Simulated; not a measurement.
Input file for the program:

Input:
```yaml
crystal:
  lattice:
    - [0.0, 3.2843288068, 3.2843288068]
    - [3.2843288068, 0.0, 3.2843288068]
    - [3.2843288068, 3.2843288068, 0.0]
  atoms:
    - { symbol: Pb, position: [0.0, 0.0, 0.0] }
    - { symbol: Te, position: [0.5, 0.5, 0.5] }
kpoints:
  mp_grid: { grid: [6, 6, 6] }
hamiltonian:
  xc: hse06
  pseudopotentials: { kind: paw }
scf:
  n_extra_bands: 6
  occupations: { method: fixed }
output:
  eigenvalues: true
  eigenstates:
    e_range: [-9.0, 9.2]
    kpoints:
      - [0.0, 0.0, 0.5]  # VBM
      - [0.0, 0.0, 0.5]  # CBM
      - [0.0, 0.0, 0.0]  # GAMMA
      - [0.5, 0.0, 0.5]  # X
      - [0.5, 0.5, 0.5]  # L
      - [0.5, 0.25, 0.75]  # W
      - [0.375, 0.375, 0.75]  # K
      - [0.625, 0.25, 0.625]  # U
```

Output (shortened):

```
Pseudopotential: Pb, paw, valence charge 14
Pseudopotential: Te, paw, valence charge 16
Functional definition: HSE06
davidson cushion auto → on  (no smearing: the cushion is to keep the highest requested band from converging to the state above it …
Crystal: 2 atoms, lattice volume = 70.855 Å³
Basis set: ecut = 420 eV, 1411 PW (Γ)
Bands: 21, of which v1, the nominal top of the filled ones, is band 15 counted from 1 (14 counted from 0)
Symmetry: 48 space group operations
Space group: Fm-3m (ITA 225), of the structure as read, at distance tolerance 4.1e-5 Å
k-points: 16 of 216
SCF iter   1: F=—  HF=-18887.187850 eV  |F-HF|=—  |Δ(HF+E_count)|=         —  Δρ=6.25e-4  dr2=3.94e-4  ethr=1.77e-3  ⟨swp⟩=12.9  Hψ=1698  notcnv=0
preconditioner: auto → none
SCF iter   2: F=-18887.188428 eV  HF=-18887.188409 eV  |F-HF|=1.94e-5  |Δ(HF+E_count)|=   5.59e-4  Δρ=2.40e-4  dr2=5.12e-5  ethr=1.31e-6  ⟨swp⟩=5.5  Hψ=1340  notcnv=0  defer=4
SCF 1 stopped early in 2 iterations: F = -18887.188428 eV  dr2 = 5.12e-5
Crystal: 2 atoms, lattice volume = 70.855 Å³
Exchange kernel: α = 0.2500, screened, ω = 0.2079 Å⁻¹, Wigner–Seitz truncation, v(0) = 1046.9079 eV·Å³, q-mesh 6×6×6, nearest image of the exchange supercell L …
Frozen-core exchange: fock
SCF iter   1: F=—  HF=-18895.299518 eV  |F-HF|=—  |Δ(HF+E_count)|=         —  Δρ=5.13e-3  dr2=1.82e-2  ethr=1.71e-6  ⟨swp⟩=7.2  Hψ=1749  notcnv=0
preconditioner: auto → none
SCF iter   2: F=—  HF=-18895.293788 eV  |F-HF|=—  |Δ(HF+E_count)|=   5.73e-3  Δρ=1.75e-3  dr2=2.08e-3  ethr=1.71e-6  ⟨swp⟩=4.1  Hψ=1251  notcnv=0
SCF iter   3: F=—  HF=-18895.298752 eV  |F-HF|=—  |Δ(HF+E_count)|=   4.96e-3  Δρ=1.00e-3  dr2=8.13e-4  ethr=1.71e-6  ⟨swp⟩=4.0  Hψ=1191  notcnv=0
iter 4 solved again at ethr=5.28e-8 eV; its pass at ethr=1.71e-6 eV (dr2=1.59e-5 eV) is discarded
SCF iter   4: F=—  HF=-18895.298516 eV  |F-HF|=—  |Δ(HF+E_count)|=   2.36e-4  Δρ=2.02e-4  dr2=3.13e-5  ethr=5.28e-8  ⟨swp⟩=3.4  Hψ=1723  notcnv=0
SCF iter   5: F=—  HF=-18895.298596 eV  |F-HF|=—  |Δ(HF+E_count)|=   7.99e-5  Δρ=9.64e-5  dr2=1.62e-5  ethr=5.28e-8  ⟨swp⟩=4.0  Hψ=909  notcnv=0
SCF iter   6: F=-18895.298591 eV  HF=-18895.298592 eV  |F-HF|=8.36e-7  |Δ(HF+E_count)|=   3.99e-6  Δρ=2.09e-5  dr2=2.50e-6  ethr=4.85e-8  ⟨swp⟩=3.8  Hψ=925  notcnv=0
SCF 2 stopped early in 6 iterations: F = -18895.298591 eV  dr2 = 2.50e-6
hybrid outer 1: dexx = +5.846e-3 eV, tail = 5.78e-5 eV
Crystal: 2 atoms, lattice volume = 70.855 Å³
Exchange kernel: α = 0.2500, screened, ω = 0.2079 Å⁻¹, Wigner–Seitz truncation, v(0) = 1046.9079 eV·Å³, q-mesh 6×6×6, nearest image of the exchange supercell L …
Frozen-core exchange: fock
SCF iter   1: F=—  HF=-18895.298519 eV  |F-HF|=—  |Δ(HF+E_count)|=         —  Δρ=3.50e-5  dr2=1.35e-6  ethr=9.64e-7  ⟨swp⟩=2.0  Hψ=752  notcnv=0
preconditioner: auto → none
iter 2 solved again at ethr=3.78e-11 eV; its pass at ethr=4.26e-9 eV (dr2=1.13e-8 eV) is discarded
SCF iter   2: F=-18895.298520 eV  HF=-18895.298520 eV  |F-HF|=5.94e-9  |Δ(HF+E_count)|=   1.56e-8  Δρ=7.30e-6  dr2=4.89e-8  ethr=3.78e-11  ⟨swp⟩=3.0  Hψ=2031  notcnv=0  defer=1
SCF 3 converged in 2 iterations: F = -18895.298520 eV  dr2 = 4.89e-8
hybrid outer 2: dexx = +1.914e-7 eV, tail = 1.10e-7 eV, Δε = 2.90e-3 eV (about 2.78e-4 eV left of the loop's levels)
NSCF: frozen V_eff on 8 k-points
hybrid SCF converged: 2 outer / 8 inner (+2 warm-up), last move |dexx| = 1.91e-7 eV, tail = 1.10e-7 eV
Stability not checked (fock_operator)
Free energy (F): -18895.298520 eV
Frozen-core exchange: fock
Harris-Foulkes:  -18895.298520 eV  (|F-HF|=5.94e-9)
Internal energy: -18895.298520 eV  (E = F + TS)
E sigma→0 (E₀):  -18895.298520 eV
Fermi energy:    7.658754 eV
--- Per-component energies (eV) ---
  E_band       = -390.961534
  E_kinetic    = 466.020646
  E_local      = -2457.231354  (includes V_loc(G=0)·N_el)
  E_nonlocal   = 38.376879
  E_hartree    = 1284.849421
  E_xc         = -275.744662
  E_vxc        = -189.344239  (∫ρ·V_xc dr)
  E_exx        = -76.384220  (= α·E_x^exact, valence–valence)
  E_paw        = -15068.739960  (= ΣΔE_a)
  E_vpaw       = -665.711569  (= ΣTr[D̂ρ^β])
  E_aug_tail   = -0.000162  (compensation charges beyond the density's cutoff)
  E_ewald      = -2806.595308
  E_core_change = 0.150202  (= ΣΔE_core)
  E_smearing   =  0.000000  (= −TS)
  E_closure    = 0.000000  (closes the sum)
  Σ components = -18895.298520   (vs F -18895.298520, Δ=0.00e0)
  [band-id]    e_kinetic+e_local+e_nonlocal+2·e_hartree+e_vxc+2·e_exx+e_vpaw+e_augmentation_tail = -390.959398   (vs E_band -390.961534, Δ=2.14e-3)
--- Band table (eV; the first three rows and the last of 16) ---
  k-point 0: bands = ["-30.7735", "-30.7735", "-30.7663", "-30.7663", "-30.7663", "-10.8389", "-10.8389", "-10.8241", "-10.8241", "-10.8241", "-5.2025", "1.6466", "6.2846", "6.2846", "6.2846", "12.3512", "12.3512", "12.3512", "14.1596", "14.1596", "14.1596"]
  k-point 1: bands = ["-30.7734", "-30.7734", "-30.7662", "-30.7662", "-30.7662", "-10.8422", "-10.8422", "-10.8236", "-10.8212", "-10.8212", "-4.9566", "0.8862", "6.3583", "6.3583", "6.6943", "11.1023", "11.3620", "11.3620", "14.0197", "14.6872", "14.6872"]
  k-point 2: bands = ["-30.7733", "-30.7733", "-30.7661", "-30.7660", "-30.7660", "-10.8497", "-10.8497", "-10.8227", "-10.8143", "-10.8143", "-4.2919", "-0.5713", "6.5689", "6.5689", "7.3097", "9.5953", "10.0176", "10.0176", "14.9638", "16.1040", "16.1040"]
  k-point 15: bands = ["-30.7736", "-30.7732", "-30.7662", "-30.7657", "-30.7655", "-10.8813", "-10.8385", "-10.8252", "-10.8108", "-10.8033", "-3.3834", "-0.6442", "3.3628", "4.2243", "6.3998", "10.9477", "12.6295", "14.2634", "14.3194", "16.4840", "19.1674"]…
```

Cost: around 2.4 core-minutes (rough) on shared cores.

The points marked VBM and CBM come from a semilocal run.

Symmetry was held in the PBE relaxation. The volume moved by -18 % from the start of the relaxation. Scalar-relativistic: spin–orbit coupling is off unless named, which matters more the heavier the elements.

Potentials: the later of the program's two PAW sets.

The program is a plane-wave DFT code.
